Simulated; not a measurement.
The relaxed structure here is a generated cell of InAs: the first start was made by placing the elements on the sites of a structure type, and the end was not matched to a known phase here, so it may be hypothetical. Known forms of InAs include space group No. 216.

One stationary structure of InAs. Space group P6₃/mmc (No. 194), NiAs type. Calculation: r2SCAN (plane waves to 500 eV, PAW, scalar-relativistic).

```xyz
4
Lattice="3.9826 0.0000 0.0000 -1.9913 3.4490 0.0000 0.0000 0.0000 6.7831" Properties=species:S:1:pos:R:3 pbc="T T T"
As     1.9913     1.1497     1.6958
As     0.0000     2.2994     5.0874
In     0.0000     0.0000     3.3916
In     0.0000     0.0000     0.0000
```

For InAs, the volume per atom is 23.29 Å³. The band gap is no gap (metallic) and the density of states at the Fermi level comes out as about 0.40 states/eV/atom (0.05 eV Fermi–Dirac broadening, 14×14×7 k-mesh). The shortest distances comes out as As–In 2.86 Å; In–In 3.39 Å and the k-mesh is 14×14×7.

Band energies at high-symmetry points (eV from the Fermi level; labels of this space group; no spin-orbit coupling), from −5 eV up to 4.8 eV:

```
point                                          energies
-----  ------------------------------------------------
Γ                -0.56 -0.42 -0.30 -0.30 0.30 0.30 2.56
M      -4.51 -3.72 -3.67 -2.27 0.15 1.33 2.20 2.63 3.61
K                   -3.79 -2.92 -2.92 -2.62 -2.62 -2.57
A             -4.58 -4.58 0.03 0.03 0.03 0.03 2.27 2.27
L           -1.76 -1.76 -1.37 -1.37 0.12 0.12 4.06 4.06
H           -4.15 -4.15 -0.33 -0.33 1.33 1.33 2.69 2.69
```

No spin polarisation in the result.

The run could not lose the symmetry of its start: the end is stationary, and may be a saddle point rather than a minimum.
